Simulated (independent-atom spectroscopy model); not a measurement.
**YV₆Sn₆: neutron scattering length density**

Material: YV₆Sn₆, density 7.66 g/cm³ (from a DFT-relaxed cell). Calculated from tabulated bound coherent scattering lengths (real part) and cross sections, with absorption scaled as 1/v; nuclear scattering only.

Wavelength 2.36 Å.

- Scattering length density: 1.77 × 10⁻⁶ Å⁻²
- Critical q: 0.00943 Å⁻¹
- Absorption coefficient: 0.194 cm⁻¹
- Incoherent coefficient: 0.128 cm⁻¹
- N × coherent cross section (no crystal structure): 0.154 cm⁻¹
- 1/e length, absorption and incoherent: 31.0 mm
- X-ray scattering length density at Cu Kα (rₑNΣf₁, Henke): 56.1 × 10⁻⁶ Å⁻²
